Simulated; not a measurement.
**CoO at several levels of theory**

One geometry, relaxed with PBE, and single points on it; plane waves with PAW potentials, scalar-relativistic unless the row names spin-orbit coupling. Meshes are on the primitive cell of 2 atoms. Gaps are the least over mesh and band path; pressure is positive in compression. Smearing is Gaussian, 0.10 eV.

```yaml
crystal:
  lattice:
    - [0.00000, 2.12416, 2.12416]
    - [2.12416, 0.00000, 2.12416]
    - [2.12416, 2.12416, 0.00000]
  atoms:
    - { symbol: Co, position: [0.00000, 0.00000, 0.00000] }
    - { symbol: O, position: [0.50000, 0.50000, 0.50000] }
```

```json
{"level": "PBE", "cutoff (eV)": "420", "k mesh": "16×16×16", "gap (eV)": "0", "pressure (GPa)": "0.0", "largest moment (μB)": "2.49", "rough cost with bands (core-min)": "0.5"}
{"level": "r2SCAN", "cutoff (eV)": "500", "k mesh": "16×16×16", "gap (eV)": "0", "pressure (GPa)": "-1.7", "largest moment (μB)": "2.59", "rough cost with bands (core-min)": "5"}
{"level": "PBE+U", "cutoff (eV)": "420", "k mesh": "16×16×16", "gap (eV)": "1.22", "pressure (GPa)": "10.4", "largest moment (μB)": "2.60", "rough cost with bands (core-min)": "3"}
{"level": "LDA", "cutoff (eV)": "420", "k mesh": "16×16×16", "gap (eV)": "0", "pressure (GPa)": "-17.9", "largest moment (μB)": "2.41", "rough cost with bands (core-min)": "0.5"}
```

The state reached may not be the lowest one. The cell holds one magnetic atom, so it can only be ferromagnetic; an antiferromagnetic order may lie lower.

Hardware for the timed runs behind this: one thread of Intel Xeon Platinum 8259CL (Skylake/Cascade Lake). The hosts were shared with other jobs. The program was a development build.
